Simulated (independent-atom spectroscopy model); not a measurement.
**X-ray reflectivity of Si / SrTiO₃**

Simulated: specular X-ray reflectivity by Parratt recursion with Névot-Croce roughness and Henke factors; no beam divergence or background; θ is the grazing angle of incidence, not 2θ. Photon energy 8047.8 eV; layers from the top.

```tsv
layer	density (g/cm³)	thickness (nm)	roughness of its top (nm)
Si	2.04	5.24	0.53
SrTiO₃	5.12	substrate	0.15
```

| θ (°) | log₁₀ R |
| --- | --- |
| 0.1 | -0.01 |
| 0.15 | -0.02 |
| 0.2 | -0.03 |
| 0.25 | -0.05 |
| 0.3 | -0.14 |
| 0.35 | -1.16 |
| 0.4 | -1.92 |
| 0.45 | -2.59 |
| 0.5 | -2.94 |
| 0.55 | -2.89 |
| 0.6 | -2.79 |
| 0.65 | -2.75 |
| 0.7 | -2.75 |
| 0.75 | -2.79 |
| 0.8 | -2.86 |
| 0.85 | -2.95 |
| 0.9 | -3.07 |
| 0.95 | -3.21 |
| 1 | -3.38 |
| 1.05 | -3.57 |
| 1.1 | -3.80 |
| 1.15 | -4.07 |
| 1.2 | -4.38 |
| 1.25 | -4.66 |
| 1.3 | -4.76 |
| 1.35 | -4.66 |
| 1.4 | -4.53 |
| 1.45 | -4.42 |
| 1.5 | -4.35 |
| 1.55 | -4.32 |
| 1.6 | -4.33 |
| 1.65 | -4.35 |
| 1.7 | -4.41 |
| 1.75 | -4.48 |
| 1.8 | -4.58 |
| 1.85 | -4.69 |
| 1.9 | -4.83 |
| 1.95 | -4.97 |
| 2 | -5.12 |
| 2.05 | -5.24 |

The reflectivity stays below one half from 0.35° on. Away from its ends the grid shows 2 minima deeper than 0.02 in log₁₀ R, and log₁₀ R is -5.2 at 2.05°.
